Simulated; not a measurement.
Input:

MgO:
```cif
data_MgO
_chemical_formula_sum 'Mg1 O1'
_space_group_name_H-M_alt 'P 1'
_space_group_IT_number 1
_cell_length_a 2.63352
_cell_length_b 2.63352
_cell_length_c 2.63352
_cell_angle_alpha 90.000
_cell_angle_beta 90.000
_cell_angle_gamma 90.000
loop_
_space_group_symop_operation_xyz
  'x, y, z'
loop_
_atom_site_label
_atom_site_type_symbol
_atom_site_fract_x
_atom_site_fract_y
_atom_site_fract_z
_atom_site_occupancy
Mg1 Mg 0.00000 0.00000 0.00000 1
O1 O 0.50000 0.50000 0.50000 1
```

This is the PBEsol-relaxed structure.

Q: All from plane-wave PAW PBEsol, unless another level is named. Predict the static dielectric constant ε0 (ions relaxed, cell fixed).

A: 82.0.

Q: Predict the Born charges (a third of the trace).

A: Mg +2.14, O -2.14 e.

Q: What about the electronic dielectric constant ε∞ (DFPT)?

A: 3.78.

Space group Pm-3m (CsCl type). This is a known high-pressure phase of the composition, computed here at zero pressure and temperature. The cell was relaxed with PBEsol under the symmetry of its start. At this level the phase is dynamically unstable (imaginary phonons).

Potentials: the earlier of the program's two PAW sets. The files were generated under PBE; for other functionals the program regenerates the frozen cores, and for LDA and PBEsol the local potential too.
